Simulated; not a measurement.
AlP (CsCl type, space group No. 221), the unnamed program at the PBEsol level (PAW), all energies at zero smearing, with the estimated change up to a 700 eV cutoff added, with one set of potentials and settings (totals compare only within such a set). Cell of 2 atoms (1 Al, 1 P): -1264.494 eV.

| element | reference phase | E (eV/atom) |
|---|---|---|
| Al | Fm-3m, 1 atoms in the cell | -524.5512 |
| P | Cmce, 4 atoms in the cell | -740.0363 |

Formation energy per atom, worked out: (-1264.494 − 1×(-524.5512) − 1×(-740.0363))/2 = 0.047 eV/atom (5 kJ per mol of atoms), at 0 K, without zero-point energy or fitted corrections.

Space group Pm-3m (CsCl type). The start of the workflow was typed in or built on a structure type; neither database checked (COD, Materials Project) lists it. It is not the phase usual at ambient conditions (space group No. 216). The cell was relaxed with PBEsol under the symmetry of its start. At this level the phase is mechanically unstable. The volume moved by 16 % from the start of the relaxation. The references are the lowest solids computed at this level, not always the standard phases.

Potentials: the earlier of the program's two PAW sets. The files were generated under PBE; for other functionals the program regenerates the frozen cores, and for LDA and PBEsol the local potential too.
